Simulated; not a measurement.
According to DFT-PBEsol with PAW potentials, CoPtW in the trigonal phase (P3m1; Co on 1a, Pt on 1b, W on 1c) relaxes to a = 2.715 Å, c = 6.471 Å. Co has 12 nearest neighbours from 2.56 Å (cuboctahedral); Pt has 12 nearest neighbours from 2.66 Å (cuboctahedral); W has 12 nearest neighbours from 2.56 Å (cuboctahedral). Its formation energy from the elements is 0.065 eV/atom, with no fitted shifts.

Electronic character: metallic (no gap). The magnetic state found is ferromagnetic. The net moment is 0.24 μB per atom.

The start of the workflow was typed in or built on a structure type; neither database checked (COD, Materials Project) lists it. Whether it is the stable phase at ambient conditions was not checked. The PBEsol relaxation kept the symmetry of its start; its stability against distortions is not shown here. The final state is ferromagnetic, the only order run, not a proven ground state. Axis ratios of metals converge slowly with the k-mesh, so a and c are less sure than the volume. The references are the lowest solids computed at this level, not always the standard phases. Spin–orbit coupling is left out wherever it is not named.

Potentials: the earlier of the program's two PAW sets. The files were generated under PBE; for other functionals the program regenerates the frozen cores, and for LDA and PBEsol the local potential too.
